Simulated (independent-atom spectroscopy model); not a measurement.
## X-ray reflectivity of CeO₂ / BN / HfN / SiC

Calculated: specular X-ray reflectivity by Parratt recursion with Névot-Croce roughness and Henke factors; no beam divergence or background; θ is the grazing angle of incidence, not 2θ. Photon energy 17479.3 eV; layers from the top.

| layer | density (g/cm³) | thickness (nm) | roughness of its top (nm) |
| --- | --- | --- | --- |
| CeO₂ | 6.86 | 28.2 | 0.74 |
| BN | 1.86 | 25.9 | 0.38 |
| HfN | 12 | 6.31 | 0.19 |
| SiC | 3.21 | substrate | 0.33 |

(θ (°), log₁₀ R): (0.060, -0.01), (0.070, -0.02), (0.080, -0.02), (0.090, -0.02), (0.100, -0.03), (0.110, -0.03), (0.120, -0.04), (0.130, -0.04), (0.140, -0.06), (0.150, -0.08), (0.160, -0.13), (0.170, -0.49), (0.180, -0.46), (0.190, -0.86), (0.200, -0.55), (0.210, -0.53), (0.220, -0.94), (0.230, -0.56), (0.240, -0.75), (0.250, -1.58), (0.260, -0.94), (0.270, -1.13), (0.280, -1.32), (0.290, -1.02), (0.300, -1.24), (0.310, -2.36), (0.320, -1.83), (0.330, -1.90), (0.340, -2.66), (0.350, -1.96), (0.360, -1.88), (0.370, -2.27), (0.380, -3.02), (0.390, -4.57), (0.400, -2.89), (0.410, -2.88), (0.420, -3.98), (0.430, -2.42), (0.440, -2.14), (0.450, -2.38), (0.460, -2.57), (0.470, -2.33), (0.480, -2.55), (0.490, -3.07), (0.500, -2.36), (0.510, -2.20), (0.520, -2.42), (0.530, -2.54), (0.540, -2.47), (0.550, -2.79)

The reflectivity stays below one half from 0.17° on. Away from its ends the grid shows 12 minima deeper than 0.02 in log₁₀ R, and log₁₀ R is -2.8 at 0.55°. Above the critical angle this step would barely resolve the fastest fringes.
